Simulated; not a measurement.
Input:

Input:
```yaml
crystal:
  lattice:
    - [2.9519652794, 0.0, 0.0]
    - [0.0, 2.9519652794, 0.0]
    - [0.0, 0.0, 8.6137921462]
  atoms:
    - { symbol: Ti, position: [0.5, 0.0, 0.884849876] }
    - { symbol: N, position: [0.0, 0.5, 0.8737871515] }
    - { symbol: Ti, position: [0.0, 0.5, 0.115150124] }
    - { symbol: N, position: [0.5, 0.0, 0.1262128485] }
    - { symbol: Mg, position: [0.5, 0.0, 0.3763651888] }
    - { symbol: O, position: [0.0, 0.5, 0.377130126] }
    - { symbol: Mg, position: [0.0, 0.5, 0.6236348112] }
    - { symbol: O, position: [0.5, 0.0, 0.622869874] }
kpoints:
  mp_grid: { grid: [14, 14, 5] }
basis: { xc_grid: 2 }
hamiltonian:
  xc: pbesol
  pseudopotentials: { paw: { folder: ./paw }, kind: paw }
scf:
  occupations: { method: gaussian, width: 0.05 }
relax:
  f_tol: 0.002
  max_steps: 60
  cell: { stress_tol: 0.03 }
output: { eigenvalues: true }
```

Output (shortened):

```
Pseudopotential: Ti, paw, valence charge 12
Pseudopotential: N, paw, valence charge 5
Pseudopotential: Mg, paw, valence charge 10
Pseudopotential: O, paw, valence charge 6
Functional definition: PBEsol
Crystal: 8 atoms, lattice volume = 75.061 Å³
Basis set: ecut = 420 eV, 1433 PW (Γ), exchange–correlation on 40×40×120 points (8 copies of the dense FFT grid, shifted against one another)
Bands: 41, of which v1, the nominal top of the filled ones, is band 33 counted from 1 (32 counted from 0)
Symmetry: 16 space group operations
Space group: P4/nmm (ITA 129), of the structure as read, at distance tolerance 4.2e-5 Å
k-points: 108 of 980
SCF 1 converged in 12 iterations: F = -10663.665112 eV  dr2 = 5.03e-8
relax step   1: F+E_penalty+E_count = -10663.66511246 eV  Δ(F+E_penalty+E_count) = +0.000e0 eV  max|allowed force component| = 5.029e-2 eV/Å  Δτ_max = 0.0000 Å  P = -0.006 GPa  Ω = 75.061 Å³  (12 SCF iters, dr2 threshold 1.00e-7 eV, accepted)
Crystal: 8 atoms, lattice volume = 75.057 Å³
SCF 2 converged in 6 iterations: F = -10663.665233 eV  dr2 = 1.02e-8
relax step   2: F+E_penalty+E_count = -10663.66523252 eV  Δ(F+E_penalty+E_count) = -1.201e-4 eV  max|allowed force component| = 1.345e-2 eV/Å  Δτ_max = 0.0017 Å  P = -0.017 GPa  Ω = 75.057 Å³  energy of the carried Pulay correction = +9.304e-6 eV  (6 SCF …
Crystal: 8 atoms, lattice volume = 75.050 Å³
SCF 3 converged in 6 iterations: F = -10663.665266 eV  dr2 = 3.39e-10
relax step   3: F+E_penalty+E_count = -10663.66526562 eV  Δ(F+E_penalty+E_count) = -3.311e-5 eV  max|allowed force component| = 4.728e-3 eV/Å  Δτ_max = 0.0005 Å  P = -0.010 GPa  Ω = 75.050 Å³  energy of the carried Pulay correction = +2.618e-5 eV  (6 SCF …
Crystal: 8 atoms, lattice volume = 75.010 Å³
SCF 4 converged in 8 iterations: F = -10663.665339 eV  dr2 = 1.12e-10
relax step   4: F+E_penalty+E_count = -10663.66533867 eV  Δ(F+E_penalty+E_count) = -7.304e-5 eV  max|allowed force component| = 1.090e-2 eV/Å  Δτ_max = 0.0007 Å  P = +0.102 GPa  Ω = 75.010 Å³  energy of the carried Pulay correction = +1.196e-4 eV  (8 SCF …
Crystal: 8 atoms, lattice volume = 75.045 Å³
SCF 5 converged in 9 iterations: F = -10663.665280 eV  dr2 = 4.28e-12
relax step   5: F+E_penalty+E_count = -10663.66527988 eV  Δ(F+E_penalty+E_count) = -1.426e-5 eV  max|allowed force component| = 3.714e-4 eV/Å  Δτ_max = 0.0003 Å  P = +0.001 GPa  Ω = 75.045 Å³  energy of the carried Pulay correction = +3.825e-5 eV  (9 SCF iters, accepted)
Crystal: 8 atoms, lattice volume = 75.045 Å³
SCF 6 converged in 7 iterations: F = -10663.665227 eV  dr2 = 1.06e-11
relax step   6: F+E_penalty+E_count = -10663.66522678 eV  Δ(F+E_penalty+E_count) = +5.311e-5 eV  max|allowed force component| = 3.801e-4 eV/Å  Δτ_max = 0.0000 Å  P = +0.000 GPa  Ω = 75.045 Å³  stress off target by 6.48e-3 GPa  SCF on the basis re-selected at …
SCF converged after 7 iterations
Free energy (F): -10663.665227 eV
Harris-Foulkes:  -10663.665227 eV  (|F-HF|=1.82e-12)
Internal energy: -10663.662280 eV  (E = F + TS)
E sigma→0 (E₀):  -10663.663754 eV
Entropy (-TS):   -0.002946 eV (-0.368 meV/atom)
Fermi energy:    14.155662 eV
--- Per-component energies (eV) ---
  E_band       = -771.865402
  E_kinetic    = 1307.827152
  E_local      = -5078.293292  (includes V_loc(G=0)·N_el)
  E_nonlocal   = 687.752846
  E_hartree    = 1782.653633
  E_xc         = -550.819343
  E_vxc        = -701.102747  (∫ρ·V_xc dr)
  E_paw        = -3171.760332  (= ΣΔE_a)
  E_vpaw       = -553.359655  (= ΣTr[D̂ρ^β])
  E_aug_tail   = 0.003065  (compensation charges beyond the density's cutoff)
  E_ewald      = -5641.549277
  E_core_change = 0.523267  (= ΣΔE_core)
  E_smearing   = -0.002946  (= −TS)
  E_closure    = 0.000000  (closes the sum)
  Σ components = -10663.665227   (vs F -10663.665227, Δ=0.00e0)
--- Forces (eV/Å), atoms counted from 1 ---
  atom   1  Ti     0.00000000     0.00000000     0.00021018
  atom   2  N      0.00000000     0.00000000    -0.00008039
  atom   3  Ti     0.00000000     0.00000000    -0.00021018
  atom   4  N      0.00000000     0.00000000     0.00008039
  atom   5  Mg     0.00000000     0.00000000    -0.00024799
  atom   6  O      0.00000000     0.00000000    -0.00038005
  atom   7  Mg     0.00000000     0.00000000     0.00024799
  atom   8  O      0.00000000     0.00000000     0.00038005
  max |Σ_I F_I| component: 0.0 eV/Å
--- Stress (GPa, compression-positive) ---
       -0.002875       0.000000       0.000000
        0.000000      -0.002875       0.000000
        0.000000       0.000000       0.006476
  P = ⅓ Tr σ = 0.0002 GPa (0.002 kbar)
--- Band table (eV; the first three rows and the last of 108) ---
  k-point 0: bands = ["-60.9950", "-60.9891", "-43.2424", "-43.1371", "-27.9808", "-27.9422", "-27.9298", "-27.9298", "-27.9154", "-27.9154", "-19.8236", "-19.5132", "-19.5132", "-19.4647", "-19.3536", "-19.3536", "-6.1460", "-5.3377", "-2.1984", "-1.5344", …
  k-point 1: bands = ["-60.9950", "-60.9891", "-43.2424", "-43.1371", "-27.9809", "-27.9422", "-27.9298", "-27.9298", "-27.9154", "-27.9154", "-19.8236", "-19.5132", "-19.5132", "-19.4648", "-19.3536", "-19.3536", "-6.1395", "-5.3474", "-2.1924", "-1.5352", …
  k-point 2: bands = ["-60.9950", "-60.9891", "-43.2424", "-43.1371", "-27.9809", "-27.9422", "-27.9298", "-27.9298", "-27.9154", "-27.9154", "-19.8235", "-19.5132", "-19.5132", "-19.4649", "-19.3536", "-19.3536", "-6.1288", "-5.3636", "-2.1826", "-1.5365", …
  k-point 107: bands = ["-60.9853", "-60.9853", "-43.1085", "-43.1085", "-27.9758", "-27.9758", "-27.9534", "-27.9534", "-27.9522", "-27.9522", "-19.8827", "-19.8827", "-19.6282", "-19.6282", "-19.5650", "-19.5650", "-4.8488", "-4.8488", "-1.1203", "-1.1203", …
--- Relaxed structure (5 steps of the walk, 4 accepted, 1 SCFs on fresh bases) ---
  F+E_penalty+E_count = -10663.66522678 eV   max|allowed force component| = 3.801e-4 eV/Å   (the final SCF, on the basis selected at the relaxed cell)
  cell:  # Å, volume = 75.0451 Å³
    - [2.9513906619816344, 0.0, 0.0]
    - [0.0, 2.9513906619816344, 0.0]
    - [0.0, 0.0, 8.615274347107668]
  atoms:
    - { symbol: Ti, position: [0.5, 0.0, 0.8845953909699228] }
    - { symbol: N, position: [0.0, 0.5, 0.8737358212585036] }
    - { symbol: Ti, position: [0.0, 0.5, 0.11540460903007728] }
    - { symbol: N, position: [0.5, 0.0, 0.12626417874149654] }
    - { symbol: Mg, position: [0.5, 0.0, 0.3763509769331983] }
    - { symbol: O, position: [0.0, 0.5, 0.3771711477569134] }
    - { symbol: Mg, position: [0.0, 0.5, 0.6236490230668017] }
    - { symbol: O, position: [0.5, 0.0, 0.6228288522430869] }
```

Cost: about 2.9 core-minutes (a rough figure) on shared cores.

The start of the workflow was typed in or built on a structure type; neither database checked (COD, Materials Project) lists it. Whether it is the stable phase at ambient conditions was not checked. Symmetry was held in the PBEsol relaxation; its stability against distortions is not shown here. No spin polarisation was allowed.

Potentials: the earlier of the program's two PAW sets. The files were generated under PBE; for other functionals the program regenerates the frozen cores, and for LDA and PBEsol the local potential too.

The program is a plane-wave DFT code.
